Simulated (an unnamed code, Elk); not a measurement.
**Core holes on Si in elemental Si**

```
CELL_PARAMETERS angstrom
0.00000 2.73547 2.73547
2.73547 0.00000 2.73547
2.73547 2.73547 0.00000
ATOMIC_POSITIONS crystal
Si 0.87500 0.87500 0.87500
Si 0.12500 0.12500 0.12500
```

The cell is held at a set volume and isn't relaxed, so it needn't be at zero pressure.

All numbers are PBE results (scalar-relativistic) from Elk 11.2.3 (with local patches), with a Γ-centred 7×7×7 k mesh, Fermi–Dirac smearing of 0.027 eV, R·Kmax = 7, lmax = 8, sphere radii Si 2.12 bohr, no spin polarisation. Methods: all-electron APW+lo with Dirac cores.

Elk's basis wasn't converged run by run; on seven test crystals its gaps without spin–orbit coupling lay within 0.04 eV of a second all-electron code.

Part or all of an electron is taken from a core state of atom 1 (Si) and put into the lowest empty bands, so the cell stays neutral. The hole repeats at 3.9 Å and is shared by both spins, which makes its energy higher than that of a spin-polarised hole, most of all for deep s shells.

```tsv
hole	ground-state level below the valence top (eV)	ΔE per electron (eV)	level below the new Fermi level (eV)	valence charge drawn into the sphere (e)
0.50 in 2s	133.80	139.28	143.89	0.416
1.00 in 2s	133.80	143.84	?	0.879
```

Task: Fill in "level below the new Fermi level (eV)" for the row "1.00 in 2s".

Result: 152.63.

Task: What does the unnamed code give on PAW files with a hole dataset, in the same cell and mesh (cutoff 420 eV, files made under PBE, valence without spin)?

Result: 2s 142.96 eV. 

The p density of states in the atom's sphere (states/eV, from each run's Fermi level), which dipole absorption from the hole's shell reaches:

```csv
E (eV),ground state,whole hole
-1.0,0.095,0.012
-0.5,0.021,0.081
0.0,0.001,0.240
0.5,0.005,0.192
1.0,0.023,0.126
1.5,0.078,0.221
2.0,0.165,0.209
2.5,0.111,0.168
3.0,0.141,0.163
3.5,0.250,0.183
4.0,0.153,0.211
4.5,0.110,0.180
5.0,0.124,0.126
5.5,0.160,0.115
6.0,0.200,0.140
6.5,0.171,0.175
7.0,0.110,0.142
7.5,0.095,0.134
8.0,0.120,0.117
8.5,0.158,0.073
9.0,0.129,0.044
9.5,0.121,0.057
```

Wall-clock with 2 atoms in the input: unnamed code, 1.2 s, on one thread of Intel Xeon 6975P-C (Granite Rapids). The hosts were shared with other jobs. The unnamed code was a development build.
